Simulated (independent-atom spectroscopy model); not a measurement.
Simulated: angle-resolved photoelectron peak ratio of a uniform film on a substrate, with effective attenuation lengths from TPP-2M inelastic mean free paths (nominal band gaps) corrected for elastic scattering by the single-scattering albedo, Dirac-Hartree-Slater cross sections, magic-angle geometry in the dipole approximation. Angles are from the surface normal. Film GaP (3.99 g/cm³) on Si (2.33 g/cm³), photon energy 1486.7 eV, peaks Ga 2p3/2 (film) and Si 2s (substrate).

Attenuation lengths: 0.865 nm for the film peak in the film, 2.47 nm for the substrate peak in the film and 2.75 nm in the substrate.

Task: The model is R = R∞·[1 − exp(−d/(L_f cos θ))]/exp(−d/(L_s cos θ)), with L_f and L_s the lengths of the film and substrate peaks in the film, and R∞ = 3.348 the ratio of the two bulk signals. How thick is the film?

```
emission angle (°)  film/substrate ratio
                 0                  2.00
                10                  2.03
                20                  2.12
                30                  2.29
                40                  2.57
                45                  2.77
                50                  3.02
                55                  3.36
```

Result: d = 0.56 nm. At normal emission 1 − exp(−d/L_f) = 0.477 and exp(−d/L_s) = 0.797, which gives R ≈ 2.00.
